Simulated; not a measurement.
### Question
YSi2Ru2 in space group I4/mmm (No. 139; Y on 2a, Si on 4e, Ru on 4d) is relaxed with plane-wave PAW r²SCAN. What lattice parameters of the conventional cell result?

### Answer
a = 4.167 Å, c = 9.538 Å.

### Question
Give the free coordinates with the occupied sites.

### Answer
In one choice of origin and axes:

| atom | site | symmetry | x | y | z |
|---|---|---|---|---|---|
| Y | 2a | 4/mmm | 0.0000 | 0.0000 | 0.0000 |
| Si | 4e | 4mm | 0.0000 | 0.0000 | 0.3669 |
| Ru | 4d | -4m2 | 0.0000 | 0.5000 | 0.2500 |

### Question
Is it a metal or does it have a gap at this level?

### Answer
No gap at this level.

The first step of the workflow began from a Materials Project structure, measured or hypothetical; the Crystallography Open Database files this formula in space group No. 139, but the cells were not matched. Its standing as an ambient phase is unchecked. The cell was relaxed with r²SCAN under the symmetry of its start; its stability against distortions is not shown here. The run is not spin-polarised. Scalar-relativistic: spin–orbit coupling is off unless named, which matters more the heavier the elements.

Potentials: the earlier of the program's two PAW sets.
